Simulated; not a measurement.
An input:

Input:
```yaml
crystal:
  lattice:
    - [-1.745, 1.745, 1.745]
    - [1.745, -1.745, 1.745]
    - [1.745, 1.745, -1.745]
  atoms:
    - { symbol: Li, position: [0.0, 0.0, 0.0] }
kpoints:
  mp_grid: { grid: [13, 13, 13] }
basis: { xc_grid: 2 }
hamiltonian:
  xc: lda
  pseudopotentials: { kind: paw }
scf:
  occupations: { method: gaussian, width: 0.1 }
relax:
  f_tol: 0.02
  max_steps: 150
  cell: {}
output: { eigenvalues: true }
```

How many symmetry operations and irreducible k-points will the run report?

48 operations, 84 of 2197 k-points.

With a cutoff of 420 eV, how many plane waves at Γ?

429.

It took around 5 core-seconds (rough) on shared server cores.

Space group Im-3m (bcc (W type)). The LDA relaxation kept the symmetry of its start.

Potentials: the later of the program's two PAW sets.

The program is a plane-wave DFT code.
